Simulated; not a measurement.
## ThSc

Method: PBEsol, scalar-relativistic; no spin polarisation; PAW, 420 eV, Γ-centred 10×10×10 mesh, 0.05 eV Gaussian smearing; PAW files: the program's generated set soft_2.

```cif
data_structure
_symmetry_space_group_name_H-M 'P 1'
_symmetry_Int_Tables_number 1
_cell_length_a 5.6660
_cell_length_b 5.6660
_cell_length_c 5.6660
_cell_angle_alpha 35.156
_cell_angle_beta 35.156
_cell_angle_gamma 35.156
_cell_volume 53.86
loop_
_atom_site_label
_atom_site_type_symbol
_atom_site_fract_x
_atom_site_fract_y
_atom_site_fract_z
_atom_site_occupancy
Sc1 Sc 0.00000 0.00000 0.00000 1
Th1 Th 0.50000 0.50000 0.50000 1
```

The chain of runs began from a structure of the Materials Project database, expanded in volume; all values here are this work's own. Such entries can be computed or ordered models and not known phases.

The cell is relaxed to zero pressure at this level.

Path: Γ–T–H2 | H0–L–Γ–S0 | S2–F–Γ, with Γ = (0.000, 0.000, 0.000), T = (0.500, 0.500, 0.500), H2 = (0.810, 0.190, 0.500), H0 = (0.500, -0.190, 0.190), L = (0.500, 0.000, 0.000), S0 = (0.345, -0.345, 0.000), S2 = (0.655, 0.000, 0.345), F = (0.500, 0.000, 0.500) in reciprocal vectors of the calculation's cell.

**Question.** Is it a metal or an insulator, and if it has a gap, where are the band edges on this path?

**Answer.** A metal: bands cross the Fermi level.

Bands as a text map, energy in eV from the Fermi level (dashes), each leg drawn with the same width:
```
  2.86 |   ***    *  ***   ************ *****    ******** **** 
  2.57 |         *  *             ***     **             **    
  2.29 |****      ****      ***** ** *********    ******  *****
  2.00 |    **  ***   **   ********       *      * *********   
  1.71 |***   ***    *******      ********************* *******
  1.43 |*  * ******************************   *****************
  1.14 |*********     ***         *********** *          ******
  0.86 |**      **   ******      **   ***  ***   ********    **
  0.57 |  ** *   ** *      *******   ** *   *****      ****    
  0.29 |    ****  ***     *  ******      *    *       *    *** 
  0.00 |------****----********-----***-------*-**----*---------
 -0.29 |          **       *        *    ** *       *       *  
 -0.57 |         *  **             *      ***    * *       *   
 -0.86 |            **********               ******            
 -1.14 |          ******  **  *** *       **   ******     *    
 -1.43 |           *    **  *    * *        ***      *****     
 -1.71 |          *      *** ****** *        **    *       *   
 -2.00 |              ***   *            *     **   *     * *  
 -2.29 |          ****       *       *      *    **      *   * 
 -2.57 |******* **            ****    ***          * ** *     *
 -2.86 |       *                  *                 ******     
 -3.14 |        *                          *              *    
 -3.43 |       *                   *                           
 -3.71 |      *                                            *   
 -4.00 |     *                            *                    
 -4.29 |    *                       *                       *  
 -4.57 |   *                             *                     
 -4.86 |  *                          *                       * 
        Γ      T      HH       L       Γ       SS      F      Γ
```

The calculation's cell holds 23 valence electrons, an odd number. Without magnetic order each band takes two, so one stays part-filled and the crystal must be a metal. (Only strong correlation, outside this picture, could make a Mott insulator of it.)

Scalar-relativistic only: spin–orbit splittings of the heavy atoms' levels are missing.

Cost: the PBEsol single point behind this (2 atoms in its input) took 12 s (wall time) on 4 threads (processor not recorded). Launch command: `dft run input.yaml --threads 4 --pin off --max-ram 4096MiB --backend cpu --events-out ev --progress --plain --runs-dir out`. The program was a development build.
